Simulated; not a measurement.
Input file for the program:

Input:
```yaml
crystal:
  lattice:
    - [3.5094286649, 0.0, 0.0]
    - [-1.7547143324, 3.0392543765, 0.0]
    - [0.0, 0.0, 4.9496902082]
  atoms:
    - { symbol: Co, position: [0.0, 0.0, 0.0] }
    - { symbol: Co, position: [0.0, 0.0, 0.5] }
    - { symbol: As, position: [0.3333333333, 0.6666666667, 0.25] }
    - { symbol: As, position: [0.6666666667, 0.3333333333, 0.75] }
kpoints:
  mp_grid: { grid: [13, 13, 8] }
basis: { xc_grid: 2 }
hamiltonian:
  xc: pbesol
  pseudopotentials: { paw: { folder: ./paw }, kind: paw }
scf:
  occupations: { method: gaussian, width: 0.05 }
relax:
  f_tol: 0.002
  max_steps: 60
  cell: { stress_tol: 0.015 }
output: { eigenvalues: true }
```

Output (shortened):

```
Pseudopotential: Co, paw, valence charge 17
Pseudopotential: As, paw, valence charge 15
Functional definition: PBEsol
Crystal: 4 atoms, lattice volume = 52.794 Å³
Basis set: ecut = 420 eV, 1043 PW (Γ), exchange–correlation on 48×48×72 points (8 copies of the dense FFT grid, shifted against one another)
Bands: 39, of which v1, the nominal top of the filled ones, is band 32 counted from 1 (31 counted from 0)
Symmetry: 24 space group operations
Space group: P63/mmc (ITA 194), of the structure as read, at distance tolerance 3.8e-5 Å
k-points: 105 of 1352
SCF iter   1: F=—  HF=-19817.940486 eV  |F-HF|=—  |Δ(HF+E_count)|=         —  Δρ=2.69e-1  dr2=3.53e1  ethr=3.10e-3  ⟨swp⟩=5.3  Hψ=14459  notcnv=0  defer=3
preconditioner: auto → Kerker (q_TF=auto, 2.817 Å⁻¹)
SCF iter   2: F=—  HF=-19814.800191 eV  |F-HF|=—  |Δ(HF+E_count)|=    3.14e0  Δρ=1.01e-1  dr2=7.21e0  ethr=3.10e-3  ⟨swp⟩=3.1  Hψ=7444  notcnv=0  defer=212
SCF iter   3: F=—  HF=-19813.486189 eV  |F-HF|=—  |Δ(HF+E_count)|=    1.31e0  Δρ=3.54e-2  dr2=1.02e0  ethr=3.10e-3  ⟨swp⟩=3.1  Hψ=6532  notcnv=0  defer=211
SCF iter   4: F=—  HF=-19813.360382 eV  |F-HF|=—  |Δ(HF+E_count)|=   1.26e-1  Δρ=1.11e-2  dr2=4.05e-2  ethr=1.60e-3  ⟨swp⟩=2.3  Hψ=5173  notcnv=0  defer=211
SCF iter   5: F=—  HF=-19813.362054 eV  |F-HF|=—  |Δ(HF+E_count)|=   1.67e-3  Δρ=3.35e-3  dr2=7.77e-3  ethr=6.33e-5  ⟨swp⟩=2.6  Hψ=6716  notcnv=0  defer=211
SCF iter   6: F=—  HF=-19813.361545 eV  |F-HF|=—  |Δ(HF+E_count)|=   5.09e-4  Δρ=8.26e-4  dr2=4.40e-4  ethr=1.21e-5  ⟨swp⟩=2.1  Hψ=5477  notcnv=0  defer=211
SCF iter   7: F=—  HF=-19813.361509 eV  |F-HF|=—  |Δ(HF+E_count)|=   3.61e-5  Δρ=4.45e-4  dr2=9.60e-5  ethr=6.87e-7  ⟨swp⟩=2.3  Hψ=6924  notcnv=0  defer=211
SCF iter   8: F=—  HF=-19813.361480 eV  |F-HF|=—  |Δ(HF+E_count)|=   2.91e-5  Δρ=1.03e-4  dr2=4.85e-6  ethr=1.50e-7  ⟨swp⟩=2.0  Hψ=6048  notcnv=0  defer=211
SCF iter  10: F=-19813.361477 eV  HF=-19813.361477 eV  |F-HF|=3.49e-8  |Δ(HF+E_count)|=   4.19e-7  Δρ=1.08e-5  dr2=4.76e-8  ethr=1.56e-10  ⟨swp⟩=12.0  Hψ=22621  notcnv=0
SCF 1 converged in 10 iterations: F = -19813.361477 eV  dr2 = 4.76e-8
relax step   1: F+E_penalty+E_count = -19813.36147680 eV  Δ(F+E_penalty+E_count) = +0.000e0 eV  max|allowed force component| = 5.782e-18 eV/Å  Δτ_max = 0.0000 Å  P = +0.050 GPa  Ω = 52.794 Å³  (10 SCF iters, dr2 threshold 1.00e-7 eV, accepted)
Crystal: 4 atoms, lattice volume = 52.805 Å³
iter 1 solved again at ethr=1.39e-9 eV; its pass at ethr=3.10e-3 eV (dr2=8.92e-7 eV) is discarded
SCF iter   1: F=—  HF=-19813.361494 eV  |F-HF|=—  |Δ(HF+E_count)|=         —  Δρ=6.84e-5  dr2=1.25e-6  ethr=1.39e-9  ⟨swp⟩=3.0  Hψ=20008  notcnv=0
preconditioner: auto → Kerker (q_TF=auto, 2.817 Å⁻¹)
SCF iter   2: F=—  HF=-19813.361482 eV  |F-HF|=—  |Δ(HF+E_count)|=   1.25e-5  Δρ=3.21e-5  dr2=3.43e-7  ethr=1.39e-9  ⟨swp⟩=1.2  Hψ=4176  notcnv=0
SCF iter   3: F=—  HF=-19813.361482 eV  |F-HF|=—  |Δ(HF+E_count)|=   1.09e-7  Δρ=6.87e-6  dr2=2.74e-8  ethr=5.36e-10  ⟨swp⟩=2.2  Hψ=5041  notcnv=0
iter 4 did not close the SCF: its close was put off for the readings that it lacked (scf_convergence_deferred on its scf_iter line)
SCF iter   4: F=-19813.361482 eV  HF=-19813.361482 eV  |F-HF|=1.40e-9  |Δ(HF+E_count)|=   8.02e-9  Δρ=1.95e-6  dr2=1.71e-9  ethr=4.28e-11  ⟨swp⟩=2.0  Hψ=6455  notcnv=0
iter 5 did not close the SCF: its close was put off for the readings that it lacked (scf_convergence_deferred on its scf_iter line)
SCF iter   5: F=-19813.361482 eV  HF=-19813.361482 eV  |F-HF|=3.64e-10  |Δ(HF+E_count)|=  4.84e-10  Δρ=8.66e-7  dr2=2.84e-10  ethr=2.67e-12  ⟨swp⟩=2.1  Hψ=6281  notcnv=0
SCF iter   6: F=-19813.361482 eV  HF=-19813.361482 eV  |F-HF|=1.09e-11  |Δ(HF+E_count)|=  1.64e-10  Δρ=2.29e-7  dr2=1.73e-11  ethr=1.00e-12  ⟨swp⟩=2.6  Hψ=13830  notcnv=0
SCF 2 converged in 6 iterations: F = -19813.361482 eV  dr2 = 1.73e-11
relax step   2: F+E_penalty+E_count = -19813.36148173 eV  Δ(F+E_penalty+E_count) = -4.930e-6 eV  max|allowed force component| = 1.619e-17 eV/Å  Δτ_max = 0.0000 Å  P = +0.015 GPa  Ω = 52.805 Å³  energy of the carried Pulay correction = -6.947e-6 eV  (6 SCF …
Crystal: 4 atoms, lattice volume = 52.809 Å³
iter 1 solved again at ethr=2.72e-10 eV; its pass at ethr=3.10e-3 eV (dr2=1.74e-7 eV) is discarded
SCF iter   1: F=—  HF=-19813.361492 eV  |F-HF|=—  |Δ(HF+E_count)|=         —  Δρ=2.70e-5  dr2=2.27e-7  ethr=2.72e-10  ⟨swp⟩=3.0  Hψ=19503  notcnv=0
preconditioner: auto → Kerker (q_TF=auto, 2.817 Å⁻¹)
SCF iter   2: F=—  HF=-19813.361480 eV  |F-HF|=—  |Δ(HF+E_count)|=   1.23e-5  Δρ=1.29e-5  dr2=6.80e-8  ethr=2.72e-10  ⟨swp⟩=1.0  Hψ=4101  notcnv=0
SCF iter   3: F=—  HF=-19813.361480 eV  |F-HF|=—  |Δ(HF+E_count)|=   2.13e-8  Δρ=2.88e-6  dr2=5.36e-9  ethr=1.06e-10  ⟨swp⟩=2.1  Hψ=4876  notcnv=0
iter 4 did not close the SCF: its close was put off for the readings that it lacked (scf_convergence_deferred on its scf_iter line)
SCF iter   4: F=-19813.361480 eV  HF=-19813.361480 eV  |F-HF|=2.29e-10  |Δ(HF+E_count)|=   1.24e-9  Δρ=1.14e-6  dr2=5.16e-10  ethr=8.37e-12  ⟨swp⟩=2.3  Hψ=6211  notcnv=0
iter 5 did not close the SCF: its close was put off for the readings that it lacked (scf_convergence_deferred on its scf_iter line)
SCF iter   5: F=-19813.361480 eV  HF=-19813.361480 eV  |F-HF|=1.06e-10  |Δ(HF+E_count)|=  3.27e-11  Δρ=3.44e-7  dr2=5.69e-11  ethr=1.00e-12  ⟨swp⟩=2.4  Hψ=6524  notcnv=0
SCF iter   6: F=-19813.361480 eV  HF=-19813.361480 eV  |F-HF|=0.00e0  |Δ(HF+E_count)|=  4.73e-11  Δρ=1.35e-7  dr2=7.53e-12  ethr=1.00e-12  ⟨swp⟩=3.1  Hψ=14912  notcnv=0
SCF 3 converged in 6 iterations: F = -19813.361480 eV  dr2 = 7.53e-12
relax step   3: F+E_penalty+E_count = -19813.36147973 eV  Δ(F+E_penalty+E_count) = +2.003e-6 eV  max|allowed force component| = 1.966e-17 eV/Å  Δτ_max = 0.0000 Å  P = +0.000 GPa  Ω = 52.809 Å³  energy of the carried Pulay correction = -9.902e-6 eV  (6 SCF …
Crystal: 4 atoms, lattice volume = 52.809 Å³
iter 1 solved again at ethr=7.31e-8 eV; its pass at ethr=3.10e-3 eV (dr2=4.68e-5 eV) is discarded
SCF iter   1: F=—  HF=-19813.361501 eV  |F-HF|=—  |Δ(HF+E_count)|=         —  Δρ=9.97e-7  dr2=2.81e-10  ethr=7.31e-8  ⟨swp⟩=3.4  Hψ=27314  notcnv=0
preconditioner: auto → Kerker (q_TF=auto, 2.817 Å⁻¹)
SCF iter   2: F=—  HF=-19813.361485 eV  |F-HF|=—  |Δ(HF+E_count)|=   1.62e-5  Δρ=6.53e-7  dr2=1.14e-10  ethr=1.00e-12  ⟨swp⟩=4.2  Hψ=13254  notcnv=0
SCF iter   3: F=—  HF=-19813.361485 eV  |F-HF|=—  |Δ(HF+E_count)|=  3.64e-12  Δρ=3.82e-7  dr2=3.32e-11  ethr=1.00e-12  ⟨swp⟩=1.0  Hψ=4095  notcnv=0
iter 4 did not close the SCF: its close was put off for the readings that it lacked (scf_convergence_deferred on its scf_iter line)
SCF iter   4: F=-19813.361485 eV  HF=-19813.361485 eV  |F-HF|=7.28e-12  |Δ(HF+E_count)|=  7.28e-12  Δρ=5.32e-8  dr2=8.19e-13  ethr=1.00e-12  ⟨swp⟩=1.0  Hψ=4095  notcnv=0
iter 5 did not close the SCF: its close was put off for the readings that it lacked (scf_convergence_deferred on its scf_iter line)
SCF iter   5: F=-19813.361485 eV  HF=-19813.361485 eV  |F-HF|=3.64e-12  |Δ(HF+E_count)|=  7.28e-12  Δρ=1.79e-8  dr2=1.57e-13  ethr=1.00e-12  ⟨swp⟩=1.0  Hψ=4095  notcnv=0
iter 6 did not close the SCF: its close was put off for the readings that it lacked (scf_convergence_deferred on its scf_iter line)
SCF iter   6: F=-19813.361485 eV  HF=-19813.361485 eV  |F-HF|=3.64e-12  |Δ(HF+E_count)|=  3.64e-12  Δρ=7.65e-9  dr2=2.79e-14  ethr=1.00e-12  ⟨swp⟩=1.0  Hψ=4095  notcnv=0
iter 7 did not close the SCF: its close was put off for the readings that it lacked (scf_convergence_deferred on its scf_iter line)
SCF iter   7: F=-19813.361485 eV  HF=-19813.361485 eV  |F-HF|=0.00e0  |Δ(HF+E_count)|=  3.64e-12  Δρ=2.77e-9  dr2=3.93e-15  ethr=1.00e-12  ⟨swp⟩=1.0  Hψ=4095  notcnv=0
SCF iter   8: F=-19813.361485 eV  HF=-19813.361485 eV  |F-HF|=7.28e-12  |Δ(HF+E_count)|=  3.64e-12  Δρ=1.22e-9  dr2=6.64e-16  ethr=1.00e-12  ⟨swp⟩=3.7  Hψ=14722  notcnv=0
SCF 4 converged in 8 iterations: F = -19813.361485 eV  dr2 = 6.64e-16
relax step   4: F+E_penalty+E_count = -19813.36148452 eV  Δ(F+E_penalty+E_count) = -4.791e-6 eV  max|allowed force component| = 2.082e-17 eV/Å  Δτ_max = 0.0000 Å  P = +0.000 GPa  Ω = 52.809 Å³  stress off target by 3.54e-4 GPa  SCF on the basis re-selected at …
basis re-selected at this cell: Δ(F+E_penalty+E_count) = -4.791e-6 eV, ΔP = +0.000 GPa vs the last step
the relaxation is at rest under the 24 symmetry operations that the run kept from its start: a minimum is not shown …
SCF converged after 8 iterations
Stability not checked: this state was not tested for a lower state beside it, because too few of the mixer's solves of this state at the end of the SCF gave a …
Free energy (F): -19813.361485 eV
Harris-Foulkes:  -19813.361485 eV  (|F-HF|=7.28e-12)
Internal energy: -19813.358344 eV  (E = F + TS)
E sigma→0 (E₀):  -19813.359914 eV
Entropy (-TS):   -0.003140 eV (-0.785 meV/atom)
Fermi energy:    16.426007 eV
--- Per-component energies (eV) ---
  E_band       = -859.128719
  E_kinetic    = 792.148098
  E_local      = -9145.141923  (includes V_loc(G=0)·N_el)
  E_nonlocal   = 100.842253
  E_hartree    = 4569.837077
  E_xc         = -327.086046
  E_vxc        = -389.489263  (∫ρ·V_xc dr)
  E_paw        = -7032.586539  (= ΣΔE_a)
  E_vpaw       = -1357.162000  (= ΣTr[D̂ρ^β])
  E_aug_tail   = -0.000037  (compensation charges beyond the density's cutoff)
  E_ewald      = -8773.680927
  E_core_change = 2.309700  (= ΣΔE_core)
  E_smearing   = -0.003140  (= −TS)
  E_closure    =  0.000000  (closes the sum)
  Σ components = -19813.361485   (vs F -19813.361485, Δ=0.00e0)
  [band-id]    e_kinetic+e_local+e_nonlocal+2·e_hartree+e_vxc+e_vpaw+e_augmentation_tail = -859.128718   (vs E_band -859.128719, Δ=7.83e-7)
--- Forces (eV/Å), atoms counted from 1 ---
  atom   1  Co     0.00000000     0.00000000     0.00000000
  atom   2  Co     0.00000000     0.00000000     0.00000000
  atom   3  As     0.00000000     0.00000000     0.00000000
  atom   4  As     0.00000000     0.00000000     0.00000000
  max |Σ_I F_I| component: 4.63e-18 eV/Å
--- Stress (GPa, compression-positive) ---
        0.000354       0.000000       0.000000
        0.000000       0.000354       0.000000
        0.000000       0.000000       0.000292
  P = ⅓ Tr σ = 0.0003 GPa (0.003 kbar)
--- Band table (eV; the first three rows and the last of 105) ---
  k-point 0: bands = ["-78.1044", "-78.0831", "-41.7656", "-41.5686", "-41.5208", "-41.5208", "-41.5003", "-41.5003", "-19.6742", "-19.6742", "-19.6661", "-19.6648", "-19.6553", "-19.6553", "-19.6374", "-19.6374", "-19.6353", "-19.6353", "1.6780", "5.8189", …
  k-point 1: bands = ["-78.1036", "-78.0839", "-41.7582", "-41.5761", "-41.5200", "-41.5200", "-41.5010", "-41.5010", "-19.6735", "-19.6735", "-19.6660", "-19.6648", "-19.6562", "-19.6562", "-19.6371", "-19.6371", "-19.6353", "-19.6353", "1.7671", "5.4270", …
  k-point 2: bands = ["-78.1013", "-78.0862", "-41.7369", "-41.5976", "-41.5177", "-41.5177", "-41.5033", "-41.5033", "-19.6717", "-19.6717", "-19.6658", "-19.6649", "-19.6585", "-19.6585", "-19.6366", "-19.6366", "-19.6353", "-19.6353", "2.0328", "4.6312", …
  k-point 104: bands = ["-78.0935", "-78.0935", "-41.6669", "-41.6669", "-41.5145", "-41.5145", "-41.5137", "-41.5137", "-19.6715", "-19.6715", "-19.6662", "-19.6662", "-19.6557", "-19.6557", "-19.6332", "-19.6332", "-19.6319", "-19.6319", "5.1491", "5.1491", …
--- Relaxed structure (3 steps of the walk, 3 accepted, 1 SCFs on fresh bases) ---
  F+E_penalty+E_count = -19813.36148452 eV   max|allowed force component| = 2.082e-17 eV/Å   (the final SCF, on the basis selected at the relaxed cell)
  cell:  # Å, volume = 52.8093 Å³
    - [3.510579957303307, -2.8876944191865937e-11, 0.0]
    - [-1.7552899786266454, 3.040251425055592, 0.0]
    - [0.0, 0.0, 4.947908857704966]
  atoms:
    - { symbol: Co, position: [0.0, 0.0, 0.0] }
    - { symbol: Co, position: [0.0, 0.0, 0.5] }
    - { symbol: As, position: [0.3333333333333333, 0.6666666666666667, 0.25] }
    - { symbol: As, position: [0.6666666666666667, 0.33333333333333326, 0.75] }
```

Cost: about 50 core-seconds (a rough figure) on shared cores.

Space group P6_3/mmc (NiAs type). The start of the workflow was typed in or built on a structure type; neither database checked (COD, Materials Project) lists it. COD files the formula under space group No. 63. Its standing as an ambient phase is unchecked. The PBEsol relaxation kept the symmetry of its start; whether a distortion lowers the energy is not shown. The run is not spin-polarised. Scalar-relativistic: spin–orbit coupling is off unless named, which matters more the heavier the elements.

Potentials: the earlier of the program's two PAW sets. The files were generated under PBE; for other functionals the program regenerates the frozen cores, and for LDA and PBEsol the local potential too.

The program is a plane-wave DFT code.
